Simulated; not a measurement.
MnRh:
```
MnRh
1.0
    2.98751     0.00000     0.00000
    0.00000     2.98751     0.00000
    0.00000     0.00000     2.98751
Mn Rh
1 1
Direct
  0.00000   0.00000   0.00000
  0.50000   0.50000   0.50000
```
The run started spin-polarised and ended ferromagnetic.

Relaxed with PBEsol. Special points in fractions of this cell's reciprocal vectors: Γ (0.000, 0.000, 0.000); X (0.000, 0.500, 0.000); M (0.500, 0.500, 0.000); R (0.500, 0.500, 0.500).

**Question.** List the band energies nearest the Fermi level at these points for PBEsol in a plane-wave PAW code.

**Answer.** In eV from the Fermi level; about four levels below and three above (degenerate sets whole), none deeper than 8.9 eV; … stands for higher levels left out; points with the same levels are listed once.

| k | below | above |
|---|---|---|
| Γ ↑ | -2.81 -2.81 -2.81 -1.11 -1.11 | 0.34 0.34 0.34 |
| X ↑ | -2.15 -2.15 -1.51 -1.13 -0.10 | 1.05 … |
| M ↑ | -1.21 -1.13 -0.96 -0.37 | 0.41 0.41 0.66 0.66 |
| R ↑ | -1.09 -1.09 -0.30 -0.30 | 8.10 … |
| Γ ↓ | -4.65 -4.65 -1.62 -1.62 -1.62 | 1.56 1.56 2.61 2.61 2.61 |
| X ↓ | -2.10 -2.10 -0.84 -0.26 | 0.70 0.70 1.60 |
| M ↓ | -5.24 -4.45 -3.02 -3.02 | 0.31 0.85 0.87 0.87 |
| R ↓ | -3.99 -3.99 -3.99 -1.02 -1.02 -1.02 | 0.39 0.39 2.61 2.61 |

Space group Pm-3m (CsCl type). The first step of the workflow began from a Materials Project structure, measured or hypothetical; the Crystallography Open Database files this formula in space group No. 221, but the cells were not matched. Its standing as an ambient phase is unchecked. The cell was relaxed with PBEsol under the symmetry of its start; whether a distortion lowers the energy is not shown. The final state is ferromagnetic, chosen from 5 collinear starts compared on coarse meshes (ties went to the first, and starts can fall back to one state), not a proven ground state: on those meshes an antiferromagnetic doubled cell, q = (1 1 0)/2, came out marginally lower. Spin–orbit coupling is left out wherever it is not named.

Potentials: the later of the program's two PAW sets.
